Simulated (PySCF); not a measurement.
**C6H6O (SMILES C=C1C=CCC1=O): properties at several levels of theory**

```json
[
 {"quantity": "dipole moment", "value": "2.85 D", "level": "PBE/def2-TZVP, PySCF", "conditions": "[1]"},
 {"quantity": "dipole moment", "value": "2.95 D", "level": "r2SCAN/def2-TZVP, PySCF", "conditions": "[1]"},
 {"quantity": "highest occupied level", "value": "-5.74 eV", "level": "PBE/def2-TZVP, PySCF", "conditions": "[1]"},
 {"quantity": "highest occupied level", "value": "-6.03 eV", "level": "r2SCAN/def2-TZVP, PySCF", "conditions": "[1]"},
 {"quantity": "mean static polarisability", "value": "75.4 bohr³", "level": "PBE/def2-TZVP, PySCF", "conditions": "[1]"},
 {"quantity": "mean static polarisability", "value": "74.6 bohr³", "level": "r2SCAN/def2-TZVP, PySCF", "conditions": "[1]"},
 {"quantity": "orbital gap", "value": "2.87 eV", "level": "PBE/def2-TZVP, PySCF", "conditions": "[1]"},
 {"quantity": "orbital gap", "value": "3.29 eV", "level": "r2SCAN/def2-TZVP, PySCF", "conditions": "[1]"}
]
```

[1] gas phase, geometry PBE-D3(BJ)/def2-SVP.

Read each number with its level of theory.
